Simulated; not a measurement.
Input, command and steps of a relaxation.

```yaml
crystal:
  lattice:
    - [-4.9626227224, 4.9626227224, 0.0]
    - [0.0, 4.9626227224, -4.9626227224]
    - [-4.9626227224, 0.0, -4.9626227224]
  atoms:
    - { symbol: Sn, position: [0.75, 0.75, 0.75] }
    - { symbol: Si, position: [0.25, 0.25, 0.25] }
    - { symbol: Si, position: [0.5, 0.5, 0.5] }
    - { symbol: Sn, position: [1.0, 0.0, 1.0] }
    - { symbol: Mo, position: [0.375, 0.125, 0.625] }
    - { symbol: Mo, position: [0.875, 0.625, 0.125] }
    - { symbol: Mo, position: [0.625, 0.875, 0.375] }
    - { symbol: Mo, position: [0.125, 0.375, 0.875] }
    - { symbol: Mo, position: [0.625, 0.125, 0.875] }
    - { symbol: Mo, position: [0.125, 0.625, 0.375] }
    - { symbol: Mo, position: [0.375, 0.875, 0.125] }
    - { symbol: Mo, position: [0.875, 0.375, 0.625] }
    - { symbol: Mo, position: [0.875, 0.125, 0.375] }
    - { symbol: Mo, position: [0.375, 0.625, 0.875] }
    - { symbol: Mo, position: [0.125, 0.875, 0.625] }
    - { symbol: Mo, position: [0.625, 0.375, 0.125] }
basis:
  ecutwfc: 420
kpoints:
  mp_grid: { grid: [6, 6, 6] }
hamiltonian:
  xc: pbesol
scf:
  occupations: { method: gaussian, width: 0.1 }
output:
  forces: true
  stress: true
  eigenvalues: true
relax:
  adjacent_minimum: "off"
  f_tol: 0.015
  max_steps: 60
  cell: { stress_tol: 0.15 }
```

```bash
dft run input.yaml --threads 2 --pin off --max-ram 5120MiB --backend cpu --events-out ev --progress --plain --runs-dir out
```

Computed with an electronic-structure code, DFT PBEsol, scalar-relativistic, plane waves, PAW.

Of 6 frames 5 are shown, positions in Å and forces in eV/Å; the SCF threshold varies from step to step. Steps run on the plane waves of an earlier cell, with a Pulay correction in the pressure. The basis is chosen afresh for the last frame, the zero of the energies, and at times for earlier ones too; energy and pressure step there, also at an unchanged geometry. The mark taken_back stands on steps that the optimiser undid.

```xyz
16
Lattice="-4.9626 4.9626 0.0000 0.0000 4.9626 -4.9626 -4.9626 0.0000 -4.9626" Properties=species:S:1:pos:R:3:forces:R:3 pbc="T T T" step=1 free_energy_over_end_meV_per_atom=42.87 pressure_GPa=0.77
Sn   -7.4439    7.4439   -7.4439    0.0000    0.0000    0.0000
Si   -2.4813    2.4813   -2.4813    0.0000    0.0000    0.0000
Si   -4.9626    4.9626   -4.9626    0.0000    0.0000    0.0000
Sn   -9.9252    4.9626   -4.9626    0.0000    0.0000    0.0000
Mo   -4.9626    2.4813   -3.7220    0.9167    0.9167    0.0000
Mo   -4.9626    7.4439   -3.7220   -0.9167   -0.9167    0.0000
Mo   -4.9626    7.4439   -6.2033    0.9167   -0.9167    0.0000
Mo   -4.9626    2.4813   -6.2033   -0.9167    0.9167    0.0000
Mo   -7.4439    3.7220   -4.9626    0.9167    0.0000   -0.9167
Mo   -2.4813    3.7220   -4.9626   -0.9167    0.0000    0.9167
Mo   -2.4813    6.2033   -4.9626   -0.9167    0.0000   -0.9167
Mo   -7.4439    6.2033   -4.9626    0.9167    0.0000    0.9167
Mo   -6.2033    4.9626   -2.4813    0.0000    0.9167   -0.9167
Mo   -6.2033    4.9626   -7.4439    0.0000   -0.9167    0.9167
Mo   -3.7220    4.9626   -7.4439    0.0000    0.9167    0.9167
Mo   -3.7220    4.9626   -2.4813    0.0000   -0.9167   -0.9167
16
Lattice="-4.9756 4.9756 0.0000 0.0000 4.9756 -4.9756 -4.9756 0.0000 -4.9756" Properties=species:S:1:pos:R:3:forces:R:3 pbc="T T T" step=2 free_energy_over_end_meV_per_atom=71.37 pressure_GPa=2.98 taken_back
Sn   -7.4633    7.4633   -7.4633    0.0000    0.0000    0.0000
Si   -2.4878    2.4878   -2.4878    0.0000    0.0000    0.0000
Si   -4.9756    4.9756   -4.9756    0.0000    0.0000    0.0000
Sn   -9.9511    4.9756   -4.9756    0.0000    0.0000    0.0000
Mo   -4.8373    2.6260   -3.7317   -1.2607   -1.2607    0.0000
Mo   -5.1138    7.3251   -3.7317    1.2607    1.2607    0.0000
Mo   -4.8373    7.3251   -6.2195   -1.2607    1.2607    0.0000
Mo   -5.1138    2.6260   -6.2195    1.2607   -1.2607    0.0000
Mo   -7.3251    3.7317   -5.1138   -1.2607    0.0000    1.2607
Mo   -2.6260    3.7317   -4.8373    1.2607    0.0000   -1.2607
Mo   -2.6260    6.2195   -5.1138    1.2607    0.0000    1.2607
Mo   -7.3251    6.2195   -4.8373   -1.2607    0.0000   -1.2607
Mo   -6.2195    5.1138   -2.6260    0.0000   -1.2607    1.2607
Mo   -6.2195    4.8373   -7.3251    0.0000    1.2607   -1.2607
Mo   -3.7317    5.1138   -7.3251    0.0000   -1.2607   -1.2607
Mo   -3.7317    4.8373   -2.6260    0.0000    1.2607    1.2607
16
Lattice="-4.9793 4.9793 0.0000 0.0000 4.9793 -4.9793 -4.9793 0.0000 -4.9793" Properties=species:S:1:pos:R:3:forces:R:3 pbc="T T T" step=3 free_energy_over_end_meV_per_atom=1.01 pressure_GPa=-2.14
Sn   -7.4689    7.4689   -7.4689    0.0000    0.0000    0.0000
Si   -2.4896    2.4896   -2.4896    0.0000    0.0000    0.0000
Si   -4.9793    4.9793   -4.9793    0.0000    0.0000    0.0000
Sn   -9.9586    4.9793   -4.9793    0.0000    0.0000    0.0000
Mo   -4.9203    2.5486   -3.7345    0.0469    0.0469    0.0000
Mo   -5.0383    7.4099   -3.7345   -0.0469   -0.0469    0.0000
Mo   -4.9203    7.4099   -6.2241    0.0469   -0.0469    0.0000
Mo   -5.0383    2.5486   -6.2241   -0.0469    0.0469    0.0000
Mo   -7.4099    3.7345   -5.0383    0.0469    0.0000   -0.0469
Mo   -2.5486    3.7345   -4.9203   -0.0469    0.0000    0.0469
Mo   -2.5486    6.2241   -5.0383   -0.0469    0.0000   -0.0469
Mo   -7.4099    6.2241   -4.9203    0.0469    0.0000    0.0469
Mo   -6.2241    5.0383   -2.5486    0.0000    0.0469   -0.0469
Mo   -6.2241    4.9203   -7.4099    0.0000   -0.0469    0.0469
Mo   -3.7345    5.0383   -7.4099    0.0000    0.0469    0.0469
Mo   -3.7345    4.9203   -2.5486    0.0000   -0.0469   -0.0469
16
Lattice="-4.9642 4.9642 0.0000 0.0000 4.9642 -4.9642 -4.9642 0.0000 -4.9642" Properties=species:S:1:pos:R:3:forces:R:3 pbc="T T T" step=4 free_energy_over_end_meV_per_atom=0.03 pressure_GPa=0.18
Sn   -7.4463    7.4463   -7.4463    0.0000    0.0000    0.0000
Si   -2.4821    2.4821   -2.4821    0.0000    0.0000    0.0000
Si   -4.9642    4.9642   -4.9642    0.0000    0.0000    0.0000
Sn   -9.9283    4.9642   -4.9642    0.0000    0.0000    0.0000
Mo   -4.9018    2.5444   -3.7231   -0.0213   -0.0213    0.0000
Mo   -5.0265    7.3839   -3.7231    0.0213    0.0213    0.0000
Mo   -4.9018    7.3839   -6.2052   -0.0213    0.0213    0.0000
Mo   -5.0265    2.5444   -6.2052    0.0213   -0.0213    0.0000
Mo   -7.3839    3.7231   -5.0265   -0.0213    0.0000    0.0213
Mo   -2.5444    3.7231   -4.9018    0.0213    0.0000   -0.0213
Mo   -2.5444    6.2052   -5.0265    0.0213    0.0000    0.0213
Mo   -7.3839    6.2052   -4.9018   -0.0213    0.0000   -0.0213
Mo   -6.2052    5.0265   -2.5444    0.0000   -0.0213    0.0213
Mo   -6.2052    4.9018   -7.3839    0.0000    0.0213   -0.0213
Mo   -3.7231    5.0265   -7.3839    0.0000   -0.0213   -0.0213
Mo   -3.7231    4.9018   -2.5444    0.0000    0.0213    0.0213
16
Lattice="-4.9652 4.9652 0.0000 0.0000 4.9652 -4.9652 -4.9652 0.0000 -4.9652" Properties=species:S:1:pos:R:3:forces:R:3 pbc="T T T" step=6 free_energy_over_end_meV_per_atom=0.00 pressure_GPa=-0.01
Sn   -7.4478    7.4478   -7.4478    0.0000    0.0000    0.0000
Si   -2.4826    2.4826   -2.4826    0.0000    0.0000    0.0000
Si   -4.9652    4.9652   -4.9652    0.0000    0.0000    0.0000
Sn   -9.9304    4.9652   -4.9652    0.0000    0.0000    0.0000
Mo   -4.9042    2.5436   -3.7239    0.0017    0.0017    0.0000
Mo   -5.0262    7.3868   -3.7239   -0.0017   -0.0017    0.0000
Mo   -4.9042    7.3868   -6.2065    0.0017   -0.0017    0.0000
Mo   -5.0262    2.5436   -6.2065   -0.0017    0.0017    0.0000
Mo   -7.3868    3.7239   -5.0262    0.0017    0.0000   -0.0017
Mo   -2.5436    3.7239   -4.9042   -0.0017    0.0000    0.0017
Mo   -2.5436    6.2065   -5.0262   -0.0017    0.0000   -0.0017
Mo   -7.3868    6.2065   -4.9042    0.0017    0.0000    0.0017
Mo   -6.2065    5.0262   -2.5436    0.0000    0.0017   -0.0017
Mo   -6.2065    4.9042   -7.3868    0.0000   -0.0017    0.0017
Mo   -3.7239    5.0262   -7.3868    0.0000    0.0017    0.0017
Mo   -3.7239    4.9042   -2.5436    0.0000   -0.0017   -0.0017
```

Time: 2 min on 2 threads of Intel(R) Xeon(R) Platinum 8259CL CPU @ 2.50GHz (Skylake/Cascade Lake) (shared host), peak memory 0.97 GiB.